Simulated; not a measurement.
Phonons of ZrSiO$_{4}$ (zircon type, space group I4_1/amd) at Γ.

ZrSiO4 (zircon type, space group I4_1/amd)

```
CELL_PARAMETERS angstrom
     -3.33873     3.33873     3.01174
      3.33873    -3.33873     3.01174
      3.33873     3.33873    -3.01174
ATOMIC_POSITIONS crystal
  O  0.13590 0.31966 0.81624
  O  0.61410 0.93034 0.68376
  O  0.24658 0.93034 0.31624
  O  0.50342 0.31966 0.18376
  O  0.68034 0.86410 0.18376
  O  0.06966 0.75342 0.68376
  O  0.06966 0.38590 0.31624
  O  0.68034 0.49658 0.81624
  Si 0.50000 0.50000 0.00000
  Si 0.25000 0.75000 0.50000
  Zr 0.75000 0.25000 0.50000
  Zr 0.00000 0.00000 0.00000
```

Method: PBE (plane waves to 420 eV, PAW, scalar-relativistic). DFPT wavenumbers on a 6×6×6 k mesh, in cm⁻¹; i marks imaginary ones, q is in fractions of the reciprocal vectors of the cell shown, and the three acoustic modes at Γ are left out. The non-analytic (LO-TO) term is not included, so polar modes at Γ have their transverse values. ZrSiO4 is run without spin polarisation. ZrSiO4 was relaxed with its symmetry unable to fall.

| q | wavenumbers (cm⁻¹) |
|---|---|
| Γ | 139, 193 (×2), 201, 213 (×2), 242, 254, 256 (×2), 313, 325 (×2), 356 (×2), 371, 388, 410 (×2), 413, 519 (×2), 540, 572, 603, 825 (×2), 880 (×2), 898, 926, 932, 966 |

The structure shows no imaginary mode at these points (lowest 139 cm⁻¹ at Γ); other wave vectors were not tested.

Highest mode: 966 cm⁻¹ at Γ.
